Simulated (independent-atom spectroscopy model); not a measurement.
X-ray fluorescence of BaTiO₃

Material: BaTiO₃, density 6.02 g/cm³ (nominal value). Simulated primary fluorescence of a thick homogeneous sample (Sherman equation, xraylib cascade cross sections); no secondary enhancement or detector response. Only a fixed set of main lines is modelled (Kα, Kβ; from Sc Lℓ, Lη, Lα, Lβ1-4,6,15, Lγ1-3; from Gd Mα and Mβ, which are rough), and Siegbahn partners within 80 eV are merged at their weighted mean. Lines under 1 keV or 0.3 % are left out.

Conditions: 40 keV photons, incidence 90°, take-off 30° from the surface.

```
energy (keV)  assignment  relative intensity  depth (μm)
       4.465    Ba Lα1,2                0.65         3.6
       4.827      Ba Lβ1                0.41         4.3
      31.817      Ba Kα2                53.5          62
      32.194      Ba Kα1               100.0          63
      36.353    Ba Kβ1,3                33.4          71
      37.257      Ba Kβ2                 7.3          73
```

The depth is the 1/e sampling depth of each line in this geometry.

No peak is listed for Ti, O: its lines are not excited, lie outside the range or fall under the cut.
